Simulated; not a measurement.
An input:

Input:
```yaml
crystal:
  lattice:
    - [5.4376293406, 0.0, 0.0]
    - [0.0, 5.4376293406, 0.0]
    - [0.0, 0.0, 26.0]
  periodic: [true, true, false]
  atoms:
    - { symbol: Si, position: [0.7954580009, 0.5, 0.5] }
    - { symbol: Si, position: [0.2045419991, 0.5, 0.5] }
    - { symbol: Si, position: [0.5, 0.7954580009, 0.5] }
    - { symbol: Si, position: [0.5, 0.2045419991, 0.5] }
kpoints:
  mp_grid: { grid: [12, 12, 1] }
basis: { xc_grid: 2 }
hamiltonian:
  xc: pbe
  pseudopotentials: { kind: paw }
scf:
  occupations: { method: gaussian, width: 0.05 }
relax:
  f_tol: 0.002
  max_steps: 80
  cell: { stress_2d_tol: 0.01 }
output:
  eigenvalues: true
```

Task: How many symmetry operations and irreducible k-points will the run report?

Result: 16 operations, 28 of 144 k-points.

Task: With a cutoff of 420 eV, how many plane waves at Γ?

Result: 14987.

It took around 80 core-seconds (rough) on shared server cores.

Space group P4/mmm. The layer was typed in or built on a layer type; whether it exists free-standing was not checked. It is flat by the symmetry kept. Symmetry was held in the PBE relaxation; its stability against distortions is not shown here.

Potentials: the later of the program's two PAW sets.

The program is a plane-wave DFT code.
